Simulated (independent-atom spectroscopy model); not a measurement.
X-ray reflectivity of InSb / Sc / Si

Simulated: specular X-ray reflectivity by Parratt recursion with Névot-Croce roughness and Henke factors; no beam divergence or background; θ is the grazing angle of incidence, not 2θ. Photon energy 6930.3 eV; layers from the top.

```
layer  density (g/cm³)  thickness (nm)  roughness of its top (nm)
 InSb             5.01            13.5                       0.34
   Sc             2.77            2.88                       0.76
   Si             2.33       substrate                       0.55
```

(θ (°), log₁₀ R): (0.100, -0.04), (0.150, -0.06), (0.200, -0.09), (0.250, -0.13), (0.300, -0.25), (0.350, -0.44), (0.400, -0.77), (0.450, -1.30), (0.500, -1.91), (0.550, -1.98), (0.600, -1.89), (0.650, -1.96), (0.700, -2.16), (0.750, -2.48), (0.800, -2.81), (0.850, -2.94), (0.900, -2.89), (0.950, -2.85), (1.000, -2.90), (1.050, -3.03), (1.100, -3.22), (1.150, -3.44), (1.200, -3.59), (1.250, -3.62), (1.300, -3.57), (1.350, -3.55), (1.400, -3.60), (1.450, -3.72), (1.500, -3.91), (1.550, -4.10), (1.600, -4.17), (1.650, -4.12), (1.700, -4.07), (1.750, -4.09), (1.800, -4.19), (1.850, -4.35), (1.900, -4.52), (1.950, -4.59), (2.000, -4.57), (2.050, -4.53)

The reflectivity stays below one half from 0.35° on. Away from its ends the grid shows 5 minima deeper than 0.02 in log₁₀ R, and log₁₀ R is -4.5 at 2.05°.
